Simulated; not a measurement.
Monolayer MoAs4Si2 (MA2Z4 (prismatic core, outer Z over the empty site)-type, P-6m2 in the vacuum cell, 7 atoms) under equal strain ε along x and y, atoms relaxed, PBE (plane waves, PAW). Strained cells keep size and symmetry, so buckling is not allowed; words on stability below refer to the unstrained layer.

```tsv
ε (%)	tension xx (N/m)	gap on the k-mesh (eV)
-4	-10.64	0.64
-2	-4.97	0.71
0	0.00	0.60
2	4.32	0.51
4	?	?
```

Problem. Fit the shown tensions and predict the withheld one.

Solution. A parabola gives σ = 0.01 + 232.4ε + (-844)ε² N/m, whose slope estimates C11 + C12. At ε = 0.04 that is 7.96 N/m. The run itself gave 8.04 N/m.

Problem. Do the same for the gap, with a straight line.

Solution. E_g = 0.59 + (-2.50)ε eV gives 0.49 eV. The run gave 0.27 eV, so a line does not hold over the range.

The layer was typed in or built on a layer type; whether it exists free-standing was not checked. Symmetry was held in the PBE relaxation; its stability against distortions is not shown here. No spin polarisation was allowed. Spin–orbit coupling is left out wherever it is not named.

Potentials: the later of the program's two PAW sets.
